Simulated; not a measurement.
MoP (WC type, space group P-6m2)

```xyz
2
Lattice="3.1909 0.0000 0.0000 -1.5954 2.7634 0.0000 0.0000 0.0000 3.1570" Properties=species:S:1:pos:R:3 pbc="T T T"
Mo     0.0000     0.0000     0.0000
P      1.5954     0.9211     1.5785
```

These are LDA (plane waves to 420 eV, PAW, scalar-relativistic) values and carry that method's errors. Harmonic phonons by density-functional perturbation theory on a 18×18×16 k mesh, in cm⁻¹ and rounded to 5; i marks imaginary ones, q is in fractions of the reciprocal vectors of the cell shown, and the three acoustic modes at Γ are left out. MoP is run without spin polarisation. MoP was relaxed with its symmetry unable to fall.

Q: Is the structure dynamically stable at Γ, M = (0.5, 0.0, 0.0), A = (0.0, 0.0, 0.5), L = (0.5, 0.0, 0.5)?

A: No imaginary mode at these points (lowest 125 cm⁻¹ at M = (0.5, 0.0, 0.0)); other wave vectors were not tested.

Q: List the wavenumbers at Γ, M = (0.5, 0.0, 0.0), A = (0.0, 0.0, 0.5), L = (0.5, 0.0, 0.5), with degeneracies.

A: 
```json
[
 {"q": "Γ", "wavenumbers (cm⁻¹)": "415 (×2), 415"},
 {"q": "M = (0.5, 0.0, 0.0)", "wavenumbers (cm⁻¹)": "125, 210, 235, 360, 390, 450"},
 {"q": "A = (0.0, 0.0, 0.5)", "wavenumbers (cm⁻¹)": "205 (×2), 275, 310 (×2), 455"},
 {"q": "L = (0.5, 0.0, 0.5)", "wavenumbers (cm⁻¹)": "175, 225, 245, 355, 405, 430"}
]
```
